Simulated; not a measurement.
## Polymorphs of SrC₂

The calculation used DFT PBE, scalar-relativistic, plane waves, PAW. All cells share a 420 eV cutoff and Γ-centred k meshes spaced at most about 0.3 Å⁻¹ (about 0.25 or finer for metals, 2π included). No spin polarisation.

The zero of energy is the elements' standard structures at the same level; no fitted shifts are applied.

All energies are static (0 K, no zero-point motion). Larger cells and other orderings weren't all tried, so the list isn't exhaustive. No dispersion correction is applied, so the spacing and binding between layers, chains or molecules are poorly described (P6/mmm at 27.0 Å³/atom), and this can change margins and order among such cells. Kohn–Sham gaps at this level usually fall short of measured ones. The reference form of C is held partly by dispersion forces, which this level lacks.

Invented guesses and database cells were relaxed alike, and ends that match in structure were merged. ΔE counts from the first row. Coordination counts C atoms around Sr (those within 1.25 times the shortest such distance or 1.15 times the sum of covalent radii; a plus sign parts nearer from farther groups). The ends were matched against large subsets of the Crystallography Open Database and the Materials Project, so a missing match doesn't prove that a structure is unreported.

| # | reached from | type and space group | atoms | Å³/atom | coordination | ΔE (meV/atom) | gap on mesh (eV) | in databases |
| --- | --- | --- | --- | --- | --- | --- | --- | --- |
| 1 | a cell as deposited in COD | C2/c (No. 15) | 6 | 19.5 | Sr 8+2 | 0 | 2.32 | COD |
| 2 | CrCl2 type (Pnnm), changed on relaxing | Immm (No. 71) | 3 | 19.8 | Sr 8 | 5 | 2.56 | no match |
| 3 | a cell as deposited in COD | CaC2, I4/mmm (No. 139) | 3 | 19.3 | Sr 10 | 9 | 1.70 | COD |
| 4 | a Materials Project cell | R-3m (No. 166) | 3 | 16.8 | Sr 8+6 | 148 | 1.80 | Materials Project |
| 5 | random cell with space group Aem2 | Aem2 (No. 39) | 6 | 18.3 | Sr 8 | 195 | 1.31 | no match |
| 6 | random cell with space group I4/m | I4/mmm (No. 139) | 6 | 18.1 | Sr 8 | 719 | 0.00 | no match |
| 7 | random cell | P6/mmm (No. 191) | 6 | 27.0 | Sr 6+6 | 937 | 0.00 | no match |
| 8 | AlB2 type (P6/mmm) | P6/mmm (No. 191) | 3 | 10.6 | Sr 12 | 1080 | 0.00 | no match |
| 9 | Hg2Rh type (P4/mmm) | P4/mmm (No. 123) | 3 | 12.2 | Sr 8 | 2250 | 0.00 | no match |

The lowest: Space group C2/c (No. 15), monoclinic, a = 7.079 Å, b = 4.426 Å, c = 7.896 Å, β = 108.5°. Sr is surrounded by 4 C at 2.77–2.80 Å, 4 C at 2.97 Å and 2 C at 3.41 Å; around C lie 1 C at 1.26 Å, 2 Sr at 2.77–2.80 Å, 2 Sr at 2.97 Å and 1 Sr at 3.41 Å. Its energy over the elements is +0.012 eV/atom. It is a structure that the Crystallography Open Database (COD) lists. Another listed form, in I4/mmm, lies only 9 meV/atom higher, within the functional's error.

```cif
data_structure
_symmetry_space_group_name_H-M 'P 1'
_symmetry_Int_Tables_number 1
_cell_length_a 4.1742
_cell_length_b 4.1742
_cell_length_c 7.8964
_cell_angle_alpha 105.626
_cell_angle_beta 105.626
_cell_angle_gamma 64.030
_cell_volume 117.29
loop_
_atom_site_label
_atom_site_type_symbol
_atom_site_fract_x
_atom_site_fract_y
_atom_site_fract_z
_atom_site_occupancy
Sr1 Sr 0.82043 0.17957 0.25000 1
Sr2 Sr 0.17957 0.82043 0.75000 1
C1 C 0.12258 0.42127 0.05944 1
C2 C 0.57873 0.87742 0.44056 1
C3 C 0.87742 0.57873 0.94056 1
C4 C 0.42127 0.12258 0.55944 1
```

The second: Space group Immm (No. 71), orthorhombic, a = 4.084 Å, b = 5.084 Å, c = 5.708 Å. Sr has 8 C at 2.80–2.92 Å; C is surrounded by 1 C at 1.26 Å and 4 Sr at 2.80–2.92 Å. Counting C atoms around Sr, the first has Sr 8+2 and the second has Sr 8. The first and the second both hold C–C pairs. Cells relaxed within their symmetry can be saddle points.

```cif
data_structure
_symmetry_space_group_name_H-M 'Immm'
_symmetry_Int_Tables_number 71
_cell_length_a 4.0844
_cell_length_b 5.0839
_cell_length_c 5.7084
_cell_angle_alpha 90.000
_cell_angle_beta 90.000
_cell_angle_gamma 90.000
_cell_volume 118.53
loop_
_atom_site_label
_atom_site_type_symbol
_atom_site_symmetry_multiplicity
_atom_site_Wyckoff_symbol
_atom_site_fract_x
_atom_site_fract_y
_atom_site_fract_z
_atom_site_occupancy
Sr1 Sr 2 a 0.00000 0.00000 0.00000 1
C1 C 4 h 0.00000 0.87617 0.50000 1
```

Some structure types and database cells were kept out of the candidates from the start, so a known form may be missing.
